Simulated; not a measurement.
An input:

Input:
```yaml
crystal:
  lattice:
    - [-1.51, 1.51, 1.51]
    - [1.51, -1.51, 1.51]
    - [1.51, 1.51, -1.51]
  atoms:
    - { symbol: V, position: [0.0, 0.0, 0.0], spin: 2.0 }
kpoints:
  mp_grid: { grid: [15, 15, 15] }
basis: { xc_grid: 2 }
hamiltonian:
  xc: lda
  pseudopotentials: { paw: { folder: ./paw }, kind: paw }
magnetization: { spin_polarized: true }
scf:
  occupations: { method: gaussian, width: 0.1 }
relax:
  f_tol: 0.02
  max_steps: 150
  cell: {}
output: { eigenvalues: true, populations: true }
```

Problem. How many symmetry operations and irreducible k-points will the run report?

Solution. 48 operations, 120 of 3375 k-points.

Problem. With a cutoff of 420 eV, how many plane waves at Γ in the starting cell, before it relaxes?

Solution. 249.

It took very roughly 50 core-seconds on shared server cores.

Space group Im-3m (bcc (W type)). Symmetry was held in the LDA relaxation. The workflow began spin-polarised and lost its moments.

Potentials: the earlier of the program's two PAW sets. The files were generated under PBE; for other functionals the program regenerates the frozen cores, and for LDA and PBEsol the local potential too.

The program is a plane-wave DFT code.
